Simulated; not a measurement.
An unnamed-code run. Input:

Unnamed-code input:
```yaml
crystal:
  lattice:
    - [5.3225451498, 0.0, 0.0]
    - [-2.6612725749, 4.6094593125, 0.0]
    - [0.0, 0.0, 4.2968935807]
  atoms:
    - { symbol: Ni, position: [0.6666666667, 0.3333333333, 0.25] }
    - { symbol: Ni, position: [0.3333333333, 0.6666666667, 0.75] }
    - { symbol: Tc, position: [0.8336804614, 0.6673609228, 0.75] }
    - { symbol: Tc, position: [0.1663195386, 0.3326390772, 0.25] }
    - { symbol: Tc, position: [0.1663195386, 0.8336804614, 0.25] }
    - { symbol: Tc, position: [0.8336804614, 0.1663195386, 0.75] }
    - { symbol: Tc, position: [0.3326390772, 0.1663195386, 0.75] }
    - { symbol: Tc, position: [0.6673609228, 0.8336804614, 0.25] }
kpoints:
  mp_grid: { grid: [9, 9, 10] }
hamiltonian:
  xc: r2scan
  pseudopotentials: { kind: paw }
scf:
  occupations: { method: gaussian, width: 0.1 }
relax:
  f_tol: 0.01
  max_steps: 60
  cell: { stress_tol: 0.015 }
output: { eigenvalues: true }
```

Output (shortened):

```
Relaxation: its limit of steps is 60 (relax.max_steps)
Pseudopotentials: kind: paw
Pseudopotential: Ni, paw, valence charge 18
Pseudopotential: Tc, paw, valence charge 15
Functional definition: r2SCAN
Crystal: 8 atoms, lattice volume = 105.420 Å³
Basis set: ecut = 500 eV, 2691 PW (Γ), exchange–correlation on 160×160×128 points (64 copies of the dense FFT grid, shifted against one another)
Bands: 76, of which v1, the nominal top of the filled ones, is band 63 counted from 1 (62 counted from 0)
Symmetry: 24 space group operations
Space group: P63/mmc (ITA 194), of the structure as read, at distance tolerance 4.7e-5 Å
k-points: 72 of 810
PAW frozen core: Ni, regenerated for the run's functional
PAW frozen core: Tc, regenerated for the run's functional
Initial density: superposition of atomic densities (chi_scale 0.1, normalization cell, long waves kept (reshape's long-wave potential 0.00 eV rms))
Initial wavefunctions: pseudopotential atomic-orbital guess
Eigensolver: davidson
Functional: x = r2scan, c = r2scan; τ floored in thin density (d = 2e-4 eV/Å³)
all-band conjugate gradients solve this SCF's bands
SCF 1 converged in 12 iterations: F = -44149.146616 eV  dr2 = 4.82e-9
relax step   1: F+E_penalty+E_count = -44149.14661593 eV  Δ(F+E_penalty+E_count) = +0.000e0 eV  max|allowed force component| = 2.959e-2 eV/Å  Δτ_max = 0.0000 Å  P = -0.038 GPa  Ω = 105.420 Å³  (12 SCF iters, dr2 threshold 1.00e-7 eV, accepted)
density extrapolation: transplant  |δρ|_rms = 4.220e-2 e/Å³  SAD shift = 4.945e-3 e/Å³
Crystal: 8 atoms, lattice volume = 105.405 Å³
Initial density: handed on by an earlier stage of this run
Initial wavefunctions: those handed on with the density
SCF 2 converged in 6 iterations: F = -44149.146906 eV  dr2 = 8.76e-8
relax step   2: F+E_penalty+E_count = -44149.14690563 eV  Δ(F+E_penalty+E_count) = -2.897e-4 eV  max|allowed force component| = 7.207e-3 eV/Å  Δτ_max = 0.0014 Å  P = +0.048 GPa  Ω = 105.405 Å³  energy of the carried Pulay correction = +9.878e-6 eV  (6 SCF …
density extrapolation: transplant  |δρ|_rms = 4.218e-2 e/Å³  SAD shift = 1.010e-3 e/Å³
Crystal: 8 atoms, lattice volume = 105.421 Å³
SCF 3 converged in 5 iterations: F = -44149.146922 eV  dr2 = 4.51e-8
relax step   3: F+E_penalty+E_count = -44149.14692151 eV  Δ(F+E_penalty+E_count) = -1.587e-5 eV  max|allowed force component| = 2.979e-3 eV/Å  Δτ_max = 0.0003 Å  P = +0.007 GPa  Ω = 105.421 Å³  energy of the carried Pulay correction = -3.846e-7 eV  (5 SCF …
density extrapolation: transplant  |δρ|_rms = 4.218e-2 e/Å³  SAD shift = 5.451e-4 e/Å³
Crystal: 8 atoms, lattice volume = 105.423 Å³
SCF 4 converged in 6 iterations: F = -44149.146922 eV  dr2 = 6.94e-10
relax step   4: F+E_penalty+E_count = -44149.14692191 eV  Δ(F+E_penalty+E_count) = -4.077e-7 eV  max|allowed force component| = 1.008e-4 eV/Å  Δτ_max = 0.0002 Å  P = +0.003 GPa  Ω = 105.423 Å³  energy of the carried Pulay correction = -2.123e-6 eV  (6 SCF …
Crystal: 8 atoms, lattice volume = 105.423 Å³
Initial wavefunctions: pseudopotential atomic-orbital guess (no wavefunctions were taken with the density)
SCF 5 converged in 7 iterations: F = -44149.146926 eV  dr2 = 2.84e-13
relax step   5: F+E_penalty+E_count = -44149.14692593 eV  Δ(F+E_penalty+E_count) = -4.017e-6 eV  max|allowed force component| = 1.136e-4 eV/Å  Δτ_max = 0.0000 Å  P = +0.003 GPa  Ω = 105.423 Å³  stress off target by 4.44e-3 GPa  SCF on the basis re-selected at …
SCF converged after 7 iterations
Free energy (F): -44149.146926 eV
Harris-Foulkes:  -44149.146926 eV  (|F-HF|=1.46e-11)
Internal energy: -44149.129096 eV  (E = F + TS)
E sigma→0 (E₀):  -44149.138011 eV
Entropy (-TS):   -0.017830 eV (-2.229 meV/atom)
Fermi energy:    22.149531 eV
--- Per-component energies (eV) ---
  E_band       = -897.676314
  E_kinetic    = 4307.395712
  E_local      = -14296.005591  (includes V_loc(G=0)·N_el)
  E_nonlocal   = 2981.958854
  E_hartree    = 5005.928082
  E_xc         = -1567.072774
  E_vxc        = -2230.689688  (∫ρ·V_xc dr)
  E_paw        = -23050.048929  (= ΣΔE_a)
  E_vpaw       = -1824.555548  (= ΣTr[D̂ρ^β])
  E_aug_tail   = 0.000327  (compensation charges beyond the density's cutoff)
  E_vtau       = 152.363485  (kinetic-family band-sum trace: ∫τ·v_τ [+ j·A + Jᵃ·Aᵃ] dr)
  E_ewald      = -17529.223390
  E_core_change = -2.061387  (= ΣΔE_core)
  E_smearing   = -0.017830  (= −TS)
  E_closure    =  0.000000  (closes the sum)
  Σ components = -44149.146926   (vs F -44149.146926, Δ=0.00e0)
--- Forces (eV/Å), atoms counted from 1 ---
  atom   1  Ni     0.00000000     0.00000000     0.00000000
  atom   2  Ni     0.00000000     0.00000000     0.00000000
  atom   3  Tc     0.00000000    -0.00011364     0.00000000
  atom   4  Tc     0.00000000     0.00011364     0.00000000
  atom   5  Tc     0.00009841    -0.00005682     0.00000000
  atom   6  Tc    -0.00009841     0.00005682     0.00000000
  atom   7  Tc     0.00009841     0.00005682     0.00000000
  atom   8  Tc    -0.00009841    -0.00005682     0.00000000
  max |Σ_I F_I| component: 9.24e-18 eV/Å
--- Stress (GPa, compression-positive) ---
        0.004442       0.000000       0.000000
        0.000000       0.004442       0.000000
        0.000000       0.000000       0.000321
  P = ⅓ Tr σ = 0.0031 GPa (0.031 kbar)
  The stress holds the Pulay correction. Without it, at fixed plane waves, as pw.x and ABINIT print it: P = -0.1014 GPa
  The stress includes an estimate of the error left by incomplete SCF convergence (largest component  0.0000 GPa …
--- Band table (eV; the first three rows and the last of 72) ---
  k-point 0: bands = ["-84.9837", "-84.9836", "-47.0600", "-46.8381", "-46.8381", "-46.8194", "-46.7212", "-46.7212", "-43.8963", "-43.8955", "-43.8867", "-43.8867", "-43.8860", "-43.8860", "-19.0174", "-18.8513", "-18.7116", "-18.4949", "-18.4949", …
  k-point 1: bands = ["-84.9837", "-84.9836", "-47.0543", "-46.8352", "-46.8352", "-46.8254", "-46.7240", "-46.7240", "-43.8961", "-43.8954", "-43.8867", "-43.8867", "-43.8860", "-43.8860", "-19.0141", "-18.8647", "-18.6768", "-18.5688", "-18.5688", …
  k-point 2: bands = ["-84.9837", "-84.9836", "-47.0377", "-46.8430", "-46.8269", "-46.8269", "-46.7323", "-46.7323", "-43.8957", "-43.8952", "-43.8867", "-43.8867", "-43.8862", "-43.8862", "-19.0048", "-18.8883", "-18.6512", "-18.6512", "-18.5906", …
  k-point 71: bands = ["-84.9837", "-84.9837", "-46.8649", "-46.8649", "-46.8584", "-46.8584", "-46.7795", "-46.7795", "-43.8946", "-43.8946", "-43.8859", "-43.8859", "-43.8859", "-43.8859", "-18.6404", "-18.6404", "-18.6059", "-18.6059", "-18.5819", …
  band table: 76 of 76 bands, residual norms ≤ 1.0e-3 eV
--- Relaxed structure (4 steps of the walk, 4 accepted, 1 SCFs on fresh bases) ---
  F+E_penalty+E_count = -44149.14692593 eV   max|allowed force component| = 1.136e-4 eV/Å   (the final SCF, on the basis selected at the relaxed cell)
to start a new deck from the relaxed geometry:
  cell:  # Å, volume = 105.4235 Å³
    - [5.324907262878704, 0.0, 0.0]
    - [-2.662453631439352, 4.61150496244922, 0.0]
    - [0.0, 0.0, 4.293214812762719]
  atoms:
    - { symbol: Ni, position: [0.6666666666666667, 0.3333333333333333, 0.25] }
    - { symbol: Ni, position: [0.33333333333333326, 0.6666666666666666, 0.7499999999999998] }
    - { symbol: Tc, position: [0.8338799857761211, 0.6677599715522424, 0.7499999999999998] }
    - { symbol: Tc, position: [0.16612001422387881, 0.33224002844775763, 0.25] }
    - { symbol: Tc, position: [0.16612001422387895, 0.8338799857761211, 0.25] }
    - { symbol: Tc, position: [0.833879985776121, 0.16612001422387881, 0.7499999999999998] }
    - { symbol: Tc, position: [0.3322400284477577, 0.16612001422387881, 0.7499999999999998] }
    - { symbol: Tc, position: [0.6677599715522423, 0.8338799857761211, 0.25] }
```

Cost: around 5 core-minutes (rough) on shared cores.

Space group P6_3/mmc. The workflow started from a Materials Project entry (that database holds measured and hypothetical structures alike); the Crystallography Open Database copy checked does not list it. With Ni and Tc taken as one species the atoms lie almost exactly on an hcp lattice, which has the same space group but a smaller repeat cell, so it may be an ordered model of a mixed-site phase. Whether it is the stable phase at ambient conditions was not checked. Symmetry was held in the r²SCAN relaxation; whether a distortion lowers the energy is not shown. The run is not spin-polarised. Spin–orbit coupling is left out wherever it is not named.

Potentials: the later of the program's two PAW sets.

The unnamed code is a plane-wave DFT program.
